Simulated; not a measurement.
Si:
```
Si
1.0
   -3.30164     3.30164     3.30164
    3.30164    -3.30164     3.30164
    3.30164     3.30164    -3.30164
Si
8
Direct
  0.20430   0.20430   0.20430
  0.50000   0.00000   0.29570
  0.29570   0.50000   0.00000
  0.00000   0.29570   0.50000
  0.79570   0.79570   0.79570
  0.50000   0.00000   0.70430
  0.70430   0.50000   0.00000
  0.00000   0.70430   0.50000
```

Relaxed with PBEsol.

Problem. Decompose the optical modes at the zone centre into irreducible representations, and say which are infrared and Raman allowed.

Solution. Point group m-3: Γ_opt = Ag + Au + Eg + Eu + 3Tg + 2Tu. Infrared: Tu. Raman: Ag, Eg, Tg.

Problem. Assign frequencies (DFPT, the unnamed program at the PBEsol level (PAW)).

Solution. Tg 149, Tu 150, Au 152, Tg 368, Ag 377, Tu 399, Tg 413, Eu 455, Eg 456 cm⁻¹.

Space group Ia-3. The workflow started from an entry of the Crystallography Open Database (COD), which files this formula under 3 space groups. It is not the phase usual at ambient conditions (space group No. 227). The PBEsol relaxation kept the symmetry of its start; of distortions, only those at the zone centre were tested. As this level gives no gap, phonon frequencies hold no LO–TO term and depend on the k-mesh and smearing (Fermi–Dirac, 0.1 eV here).

Potentials: the later of the program's two PAW sets.
